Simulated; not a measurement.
Two-dimensional Au, first-principles data

Au:
```
Au
1.0
    4.47463     0.00000     0.00000
   -2.23732     3.87515     0.00000
    0.00000     0.00000    26.00000
Au
2
Direct
  0.33333   0.66667   0.50000
  0.66667   0.33333   0.50000
```
Free-standing layer in the xy plane with vacuum along z and no interaction between images.

Method: plane-wave PAW PBE. Lattice and atoms are relaxed at this level; other levels are named.

### Structure

```json
{
  "In-plane lattice": "a = 4.475 Å",
  "distance_between_the_outermost_nuclei": "0.00 Å"
}
```

### Electronic structure

```json
{
  "electronic_character": "metallic",
  "work_function": "5.84 eV",
  "Gap with spin–orbit coupling": "none"
}
```

### Phonons

```json
{
 "highest_zone_centre_frequency": "161 cm^-1",
 "Dynamical stability at Γ": "no clearly imaginary mode"
}
```

Space group P6/mmm (flat honeycomb-type). The layer was typed in or built on a layer type; whether it exists free-standing was not checked. It is flat by the symmetry kept. The cell was relaxed with PBE under the symmetry of its start. As this level gives no gap, phonon frequencies hold no LO–TO term and depend on the k-mesh and smearing (Fermi–Dirac, 0.1 eV here). Scalar-relativistic: spin–orbit coupling is off unless named, which matters more the heavier the elements.

Potentials: the later of the program's two PAW sets.
